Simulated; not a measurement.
Geometry optimisation: input, command and trajectory.

```yaml
crystal:
  lattice:
    - [0.0, 4.0456174475, 4.0456174475]
    - [4.0456174475, 0.0, 4.0456174475]
    - [4.0456174475, 4.0456174475, 0.0]
  atoms:
    - { symbol: In, position: [0.625, 0.625, 0.625] }
    - { symbol: In, position: [0.125, 0.625, 0.625] }
    - { symbol: In, position: [0.625, 0.625, 0.125] }
    - { symbol: In, position: [0.625, 0.125, 0.625] }
    - { symbol: Cu, position: [0.0, 0.0, 0.0] }
    - { symbol: Cu, position: [0.25, 0.25, 0.25] }
basis:
  ecutwfc: 420
kpoints:
  mp_grid: { grid: [4, 4, 4] }
hamiltonian:
  xc: pbe
scf:
  occupations: { method: gaussian, width: 0.1 }
  lower_state_search: "off"
output:
  forces: true
  stress: true
  eigenvalues: true
relax:
  adjacent_minimum: "off"
  f_tol: 0.04
  max_steps: 70
  cell: { stress_tol: 0.4 }
```

```bash
dft run input.yaml --threads 1 --pin off --max-ram 2560MiB --backend cpu --events-out ev --progress --plain --runs-dir out
```

These are results of an electronic-structure code, DFT PBE, scalar-relativistic, plane waves, PAW, not measurements.

Of 3 frames 3 are shown, positions in Å and forces in eV/Å; the SCF threshold varies from step to step. Steps run on the plane waves of an earlier cell, with a Pulay correction in the pressure. The basis is chosen afresh for the last frame, the zero of the energies, and at times for earlier ones too; energy and pressure step there, also at an unchanged geometry.

```xyz
6
Lattice="0.0000 4.0456 4.0456 4.0456 0.0000 4.0456 4.0456 4.0456 0.0000" Properties=species:S:1:pos:R:3:forces:R:3 pbc="T T T" step=1 free_energy_over_end_meV_per_atom=56.21 pressure_GPa=6.38
In    5.0570    5.0570    5.0570    0.0000    0.0000    0.0000
In    5.0570    3.0342    3.0342    0.0000    0.0000    0.0000
In    3.0342    3.0342    5.0570    0.0000    0.0000    0.0000
In    3.0342    5.0570    3.0342    0.0000    0.0000    0.0000
Cu    0.0000    0.0000    0.0000    0.0000    0.0000    0.0000
Cu    2.0228    2.0228    2.0228    0.0000    0.0000    0.0000
6
Lattice="0.0000 4.2344 4.2344 4.2344 0.0000 4.2344 4.2344 4.2344 0.0000" Properties=species:S:1:pos:R:3:forces:R:3 pbc="T T T" step=2 free_energy_over_end_meV_per_atom=0.82 pressure_GPa=-0.06
In    5.2930    5.2930    5.2930    0.0000    0.0000    0.0000
In    5.2930    3.1758    3.1758    0.0000    0.0000    0.0000
In    3.1758    3.1758    5.2930    0.0000    0.0000    0.0000
In    3.1758    5.2930    3.1758    0.0000    0.0000    0.0000
Cu    0.0000    0.0000    0.0000    0.0000    0.0000    0.0000
Cu    2.1172    2.1172    2.1172    0.0000    0.0000    0.0000
6
Lattice="0.0000 4.2344 4.2344 4.2344 0.0000 4.2344 4.2344 4.2344 0.0000" Properties=species:S:1:pos:R:3:forces:R:3 pbc="T T T" step=3 free_energy_over_end_meV_per_atom=0.00 pressure_GPa=-0.07
In    5.2930    5.2930    5.2930    0.0000    0.0000    0.0000
In    5.2930    3.1758    3.1758    0.0000    0.0000    0.0000
In    3.1758    3.1758    5.2930    0.0000    0.0000    0.0000
In    3.1758    5.2930    3.1758    0.0000    0.0000    0.0000
Cu    0.0000    0.0000    0.0000    0.0000    0.0000    0.0000
Cu    2.1172    2.1172    2.1172    0.0000    0.0000    0.0000
```

The start puts this composition into another compound's structure type, which needn't suit it. At the end the space group is Fd-3m (tolerance 0.05 Å).

Time: 19 s on 1 thread of Intel(R) Xeon(R) Platinum 8259CL CPU @ 2.50GHz (Skylake/Cascade Lake), with other jobs on the host, peak memory 0.51 GiB.

The k mesh is coarse.